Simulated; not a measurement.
Li₂O (anti-fluorite, Fm-3m) under volume change, the unnamed program at the PBE level (PAW), scaled uniformly.

```
V (Å³/atom)  E − E(relaxed) (meV/atom)  P (GPa)  gap on the k-mesh (eV)
-----------  -------------------------  -------  ----------------------
7.507                             19.3     8.98                    5.17
7.755                              8.1     5.54                    5.10
8.002                              2.0     2.57                    5.04
8.250                              0.0     0.01                    4.98
8.497                              1.7    -2.21                    4.92
8.745                              6.7    -4.13                    4.82
8.992                             14.4    -5.79                    4.63
```

Q: What does a third-order Birch–Murnaghan fit give for V₀, B₀ and B′?

A: V₀ = 8.25 Å³/atom, B₀ = 79.4 GPa, B′ = 3.8.

Symmetry was held in the PBE relaxation.

Potentials: the later of the program's two PAW sets.
